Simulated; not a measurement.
Given:

CdSn$_{2}$O:
```xyz
4
Lattice="1.9735 1.1394 7.4800 -1.9735 1.1394 7.4800 0.0000 -2.2788 7.4800" Properties=species:S:1:pos:R:3 pbc="T T T"
Cd     0.0000     0.0000    21.7785
O      0.0000     0.0000    19.4784
Sn     0.0000     0.0000    11.7554
Sn     0.0000     0.0000     8.6973
```

This is the PBE-relaxed structure.

Question: All from plane-wave PAW PBE, unless another level is named. Give the electronic character.

Answer: metallic (no gap).

Question: Next, the density of states at the Fermi level?

Answer: 0.46 states/eV per atom (mean over ±0.08 eV).

Question: Give the formation energy from the elements (no fitted shifts).

Answer: -29 kJ/mol of atoms.

Space group R3m. The start of the workflow was typed in or built on a structure type; neither database checked (COD, Materials Project) lists it. Whether it is the stable phase at ambient conditions was not checked. The PBE relaxation kept the symmetry of its start; whether a distortion lowers the energy is not shown. The volume moved by 29 % from the start of the relaxation. The references are the lowest solids computed at this level, not always the standard phases (solids in place of the gases). Scalar-relativistic: spin–orbit coupling is off unless named, which matters more the heavier the elements.

Potentials: the earlier of the program's two PAW sets.
